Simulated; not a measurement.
A plane-wave DFT run (scalar-relativistic PAW potentials unless the input names others): input and command.

```yaml
crystal:
  lattice:
    - [-4.1784318938, 0.0, 4.179584677]
    - [-4.1784318938, 0.0, -4.179584677]
    - [0.0, -5.9100650877, 0.0]
  atoms:
    - { symbol: Ru, position: [0.025375, 0.974625, 0.5] }
    - { symbol: Ru, position: [0.525375, 0.474625, 0.5] }
    - { symbol: Ru, position: [0.525375, 0.974625, 0.5] }
    - { symbol: Ru, position: [0.025375, 0.474625, 0.5] }
    - { symbol: Ru, position: [0.525375, 0.974625, 0.0] }
    - { symbol: Ru, position: [0.025375, 0.474625, 0.0] }
    - { symbol: Ti, position: [0.025375, 0.974625, 1.0] }
    - { symbol: Ru, position: [0.525375, 0.474625, 1.0] }
    - { symbol: Si, position: [0.7735195924, 0.2264804076, 0.251801453] }
    - { symbol: Si, position: [0.2772304076, 0.7227695924, 0.251801453] }
    - { symbol: Si, position: [0.2772304076, 0.7227695924, 0.748198547] }
    - { symbol: Si, position: [0.7735195924, 0.2264804076, 0.748198547] }
    - { symbol: Si, position: [0.2771623058, 0.2264123058, 0.7481824076] }
    - { symbol: Si, position: [0.7735876942, 0.7228376942, 0.7481824076] }
    - { symbol: Si, position: [0.2771623058, 0.2264123058, 0.2518175924] }
    - { symbol: Si, position: [0.7735876942, 0.7228376942, 0.2518175924] }
basis:
  ecutwfc: 420
kpoints:
  mp_grid: { grid: [6, 6, 6] }
hamiltonian:
  xc: pbe
scf:
  occupations: { method: fixed }
  max_iter: 60
output:
  forces: true
  eigenvalues: true
  stress: true
```

```bash
dft run input.yaml --threads 2 --pin off --max-ram 5120MiB --backend cpu --events-out ev --progress --plain --runs-dir out
```

Abridged log:
```
Basis set: ecut = 420 eV, 3959 PW (Γ), exchange–correlation on 80×80×80 points (8 copies of the dense FFT grid, shifted against one another)
Bands: 94, of which v1, the nominal top of the filled ones, is band 78 counted from 1 (77 counted from 0)
Symmetry: 8 space group operations
k-points: 52 of 216
SCF iter   1: F=—  HF=-48745.152546 eV  |F-HF|=—  |Δ(HF+E_count)|=         —  Δρ=7.30e-3  dr2=1.67e-1  ethr=1.77e-3  ⟨swp⟩=4.7  Hψ=15478  notcnv=0  defer=517
SCF iter   2: F=—  HF=-48745.149345 eV  |F-HF|=—  |Δ(HF+E_count)|=   3.20e-3  Δρ=6.30e-3  dr2=1.19e-1  ethr=1.07e-4  ⟨swp⟩=2.7  Hψ=8418  notcnv=0  defer=726
SCF iter   3: F=—  HF=-48745.137608 eV  |F-HF|=—  |Δ(HF+E_count)|=   1.17e-2  Δρ=2.17e-3  dr2=3.83e-3  ethr=7.60e-5  ⟨swp⟩=2.1  Hψ=5688  notcnv=0  defer=727
SCF iter   4: F=—  HF=-48745.137569 eV  |F-HF|=—  |Δ(HF+E_count)|=   3.86e-5  Δρ=1.38e-3  dr2=7.93e-3  ethr=2.46e-6  ⟨swp⟩=2.0  Hψ=6629  notcnv=0  defer=728
SCF iter   5: F=—  HF=-48745.137093 eV  |F-HF|=—  |Δ(HF+E_count)|=   4.76e-4  Δρ=5.38e-4  dr2=1.18e-3  ethr=2.46e-6  ⟨swp⟩=2.0  Hψ=5997  notcnv=0  defer=717
SCF iter   6: F=—  HF=-48745.137001 eV  |F-HF|=—  |Δ(HF+E_count)|=   9.18e-5  Δρ=3.13e-4  dr2=2.21e-4  ethr=7.55e-7  ⟨swp⟩=2.0  Hψ=4891  notcnv=0  defer=491
SCF iter   7: F=—  HF=-48745.137007 eV  |F-HF|=—  |Δ(HF+E_count)|=   5.91e-6  Δρ=2.44e-4  dr2=1.52e-4  ethr=1.42e-7  ⟨swp⟩=2.0  Hψ=5168  notcnv=0  defer=459
SCF iter   8: F=—  HF=-48745.136993 eV  |F-HF|=—  |Δ(HF+E_count)|=   1.39e-5  Δρ=1.65e-4  dr2=4.33e-5  ethr=9.77e-8  ⟨swp⟩=1.7  Hψ=4654  notcnv=0  defer=459
   ...
SCF iter  53: F=—  HF=-48745.137225 eV  |F-HF|=—  |Δ(HF+E_count)|=   6.46e-8  Δρ=1.09e-4  dr2=2.26e-5  ethr=5.97e-9  ⟨swp⟩=1.0  Hψ=4429  notcnv=0  defer=459
SCF iter  54: F=—  HF=-48745.137226 eV  |F-HF|=—  |Δ(HF+E_count)|=   1.84e-7  Δρ=1.10e-4  dr2=2.32e-5  ethr=5.97e-9  ⟨swp⟩=1.0  Hψ=4429  notcnv=0  defer=459
SCF iter  55: F=—  HF=-48745.137226 eV  |F-HF|=—  |Δ(HF+E_count)|=   4.12e-8  Δρ=2.04e-4  dr2=6.35e-5  ethr=5.97e-9  ⟨swp⟩=1.0  Hψ=4429  notcnv=0  defer=459  recentre
SCF iter  56: F=—  HF=-48745.137225 eV  |F-HF|=—  |Δ(HF+E_count)|=   4.44e-7  Δρ=9.15e-5  dr2=1.64e-5  ethr=5.97e-9  ⟨swp⟩=1.0  Hψ=4429  notcnv=0  defer=459
SCF iter  57: F=—  HF=-48745.137225 eV  |F-HF|=—  |Δ(HF+E_count)|=   1.66e-7  Δρ=9.28e-5  dr2=1.68e-5  ethr=5.97e-9  ⟨swp⟩=1.0  Hψ=4429  notcnv=0  defer=459
SCF iter  58: F=—  HF=-48745.137225 eV  |F-HF|=—  |Δ(HF+E_count)|=   2.39e-7  Δρ=9.09e-5  dr2=1.63e-5  ethr=5.97e-9  ⟨swp⟩=8.8  Hψ=16461  notcnv=0
SCF iter  59: F=—  HF=-48745.137228 eV  |F-HF|=—  |Δ(HF+E_count)|=   2.90e-6  Δρ=3.16e-4  dr2=3.36e-4  ethr=5.97e-9  ⟨swp⟩=1.0  Hψ=9555  notcnv=0  recentre
SCF iter  60: F=—  HF=-48745.137225 eV  |F-HF|=—  |Δ(HF+E_count)|=   2.91e-6  Δρ=9.08e-5  dr2=1.62e-5  ethr=5.97e-9  ⟨swp⟩=1.0  Hψ=9525  notcnv=0
Error: did not converge after 60 iterations: dr2 = 1.62e-5 (threshold 1.00e-7), under the density mixer `msr1`, which `scf.mixing.algorithm: auto` chose by the deck's other keys (type `scf.mixing.algorithm: msr1` to keep it); at k-index 12, counted from 0 in this SCF's own list of k-points, the highest band that the last eigensolve's fill by count filled, 18.652547 eV, and the lowest that it left empty, 18.652552 eV, lay 5.197e-6 eV apart, the closest at any k-point: where those lie closer than the levels still move from one iteration to the next, and no symmetry of the run holds them equal, s ...
```

**Question.** What should be changed?

**Answer.** The fault is fixed occupations on a metal: they fill the same number of bands at every k-point, while the true filling differs from point to point (scf.occupations: {"method": "gaussian", "width": 0.1} → {"method": "fixed"}, the first being the value of the sound run). Setting it back cures it. The run stopped without converging. A reference run on usual settings, whose relaxation ended at this geometry, converged, and the end of its own relaxation has pressure -0.03 GPa, largest force 0.003 eV/Å, no gap on the mesh.

Time: 2.3 min on 2 threads of Intel(R) Xeon(R) Processor @ 2.70GHz, with other jobs on the host, peak memory 0.99 GiB.